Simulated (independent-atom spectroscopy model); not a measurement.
X-ray reflectivity of Sn / GaAs

Calculated: specular X-ray reflectivity by Parratt recursion with Névot-Croce roughness and Henke factors; no beam divergence or background; θ is the grazing angle of incidence, not 2θ. Photon energy 6930.3 eV; layers from the top.

```csv
layer,density (g/cm³),thickness (nm),roughness of its top (nm)
Sn,6.54,33.6,0.31
GaAs,5.32,substrate,0.88
```

(θ (°), log₁₀ R): (0.080, -0.03), (0.110, -0.04), (0.140, -0.05), (0.170, -0.06), (0.200, -0.07), (0.230, -0.09), (0.260, -0.11), (0.290, -0.13), (0.320, -0.17), (0.350, -0.22), (0.380, -0.34), (0.410, -0.59), (0.440, -0.85), (0.470, -1.04), (0.500, -1.30), (0.530, -1.41), (0.560, -1.49), (0.590, -1.70), (0.620, -1.86), (0.650, -1.87), (0.680, -1.93), (0.710, -2.11), (0.740, -2.26), (0.770, -2.25), (0.800, -2.27), (0.830, -2.40), (0.860, -2.56), (0.890, -2.60), (0.920, -2.58), (0.950, -2.63), (0.980, -2.78), (1.010, -2.89), (1.040, -2.88), (1.070, -2.87), (1.100, -2.95), (1.130, -3.09), (1.160, -3.15), (1.190, -3.13), (1.220, -3.14), (1.250, -3.23)

The reflectivity stays below one half from 0.38° on. Away from its ends the grid shows 2 minima deeper than 0.02 in log₁₀ R, and log₁₀ R is -3.2 at 1.25°.
